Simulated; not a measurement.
GeTe₄Pb₃ in space group P4/mmm (No. 123; Pearson symbol tP8) at seven volumes, LDA (plane waves, PAW), shape and atoms relaxed at each. One row is withheld.

```csv
V (Å³/atom),P (GPa),gap on the k-mesh (eV)
28.066,5.92,0.13
28.991,3.61,0.23
29.916,1.65,0.31
30.841,0.00,0.39
31.767,?,?
32.692,-2.59,0.53
33.617,-3.59,0.59
```

Fit the shown pressures and predict the withheld one.

Third-order Birch–Murnaghan: P = (3/2)B₀(x^(7/2) − x^(5/2))[1 + (3/4)(B′ − 4)(x − 1)] with x = (V₀/V)^(2/3). Least squares on the six rows gives V₀ = 30.840 Å³/atom, B₀ = 50.66 GPa, B′ = 4.55. At V = 31.767, x = 0.9804 and P = -1.40 GPa. The run itself gave -1.40 GPa.

Do the same for the gap.

A parabola in y = ln(V/V₀) gives E_g = 0.39 + (2.5)y + (-2)y² eV; at y = 0.0296 that is 0.46 eV. The run gave 0.47 eV.

The first step of the workflow began from a Materials Project structure, measured or hypothetical; the Crystallography Open Database copy checked does not list it. With Ge and Pb taken as one species the cell comes close to the higher symmetry Fm-3m (some Te atoms are shifted along c), so it may be an ordered model of a mixed-site phase. Its standing as an ambient phase is unchecked. Symmetry was held in the LDA relaxation. At this level the phase is dynamically unstable (imaginary phonons). Spin–orbit coupling is left out wherever it is not named.

Potentials: the later of the program's two PAW sets.
